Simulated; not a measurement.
Heat capacity per volume for small, fast devices

A short materials screen. The energy that a pulse needs to warm a small volume, and the thermal time constant, scale with heat capacity per volume.

The reference row is AlN. A cube of 10 nm edge is warmed by 50 K from 300 K, with the heat capacity held at its 300 K value. All rows have a gap.

### Data

Where the numbers come from: C_V, highest phonon, zero-point energy, vibrational entropy: PBE, harmonic phonons over the whole zone; volume per atom: PBE, relaxed cell. The D3 dispersion term is added in values of the rows CdI2.

The figures follow from the printed values by these rules: share of the Dulong–Petit value = C_V/24.94; C per volume = C_V/(0.6022 V); energy = C per volume × edge³ × ΔT, with 1 nm³ = 10⁻²¹ cm³.

```tsv
crystal	C_V at 300 K (J/(K·mol of atoms))	V (Å³/atom)	highest phonon (cm⁻¹)	zero-point energy (meV/atom)	vibrational entropy at 300 K (J/(K·mol of atoms))	share of 3R (%)	C per volume (J/(K·cm³))	energy (fJ)
AlN (wurtzite), reference	15.5	10.65	882	95	10.7	62	2.417	0.12
CdI2 (CdI2 type)	24.6	35.46	147	14	52.5	99	1.152	0.058
AgI (wurtzite)	24.6	36.42	111	13	56.4	99	1.122	0.056
KI (rock salt)	24.7	46.31	127	13	55.4	99	0.886	0.044
LiH (rock salt)	13.7	8.04	1084	112	9.7	55	2.830	0.14
LiCl (rock salt)	23.3	17.08	387	34	31.2	93	2.265	0.11
LiF (rock salt)	20.7	8.41	619	57	19.3	83	4.087	0.20
AgCl (rock salt)	24.5	22.09	178	16	51.7	98	1.842	0.092
```

Runs started from generated or typed cells of the structure named: AlN. Spin–orbit coupling is left out unless named.

### Worked example

Arithmetic for AgI:

share of 3R: 100 × 24.6/24.94 = 99 %; heat capacity per volume: 24.6/(0.6022 × 36.42) = 1.122 J/(K·cm³); energy: 1.122 × 10³ × 50 × 10⁻⁶ = 0.056 fJ.

Arithmetic for AlN:

1. share of 3R: 100 × 15.5/24.94 = 62 %
2. heat capacity per volume: 15.5/(0.6022 × 10.65) = 2.417 J/(K·cm³)
3. energy: 2.417 × 10³ × 50 × 10⁻⁶ = 0.12 fJ

### Result

Ranking by heat capacity per volume, lowest first: KI (0.886 ± 0.048), AgI (1.122 ± 0.060) ≈ CdI2 (1.152 ± 0.062), AgCl (1.842 ± 0.099), LiCl (2.265 ± 0.12) ≈ AlN (2.417 ± 0.13), LiH (2.830 ± 0.15), LiF (4.087 ± 0.22). The ± follows from allowances picked for this note (C_V 2 %, volume per atom 4 %, 3 % for the model), carried to first order and added in quadrature; ≈ joins neighbours closer than their two ± added in quadrature. 4 of the 7 others clearly beat the reference on this figure.

Share of 3R falls with zero-point energy in these rows (rank correlation −0.98 over 8 rows). The usual reason: stiff, high-frequency modes are frozen out at room temperature. Heat capacity per volume falls with volume per atom in these rows (rank correlation −0.98 over 8 rows). The usual reason: near the classical limit every atom holds 3k_B, so the number of atoms per volume decides.

### Caveats

Constant-volume harmonic values; C_P is higher, by little in stiff crystals and by several percent in soft ones. Where several phases of a formula are at hand, those over 0.1 eV/atom above the lowest were not drawn (by r²SCAN where it compared them, else by the largest value; a layered or molecular lowest phase counts only with a dispersion term); other phases could lie lower still. Rows were sampled with a lean to familiar crystals, related or not, whatever their agreement with measurement; tables with many equal figures were not kept. Limits of the draw: crystals with a gap; no unfamiliar magnets, and cubic perovskites only if shown or known to be stable. As a rule kept out of such tables: 4f compounds, open-shell compounds run without a Hubbard term, cells found unstable in the tests at hand, cells close to a higher symmetry, and runs set to a pressure or over 12 % in volume from the crystal's fullest run.
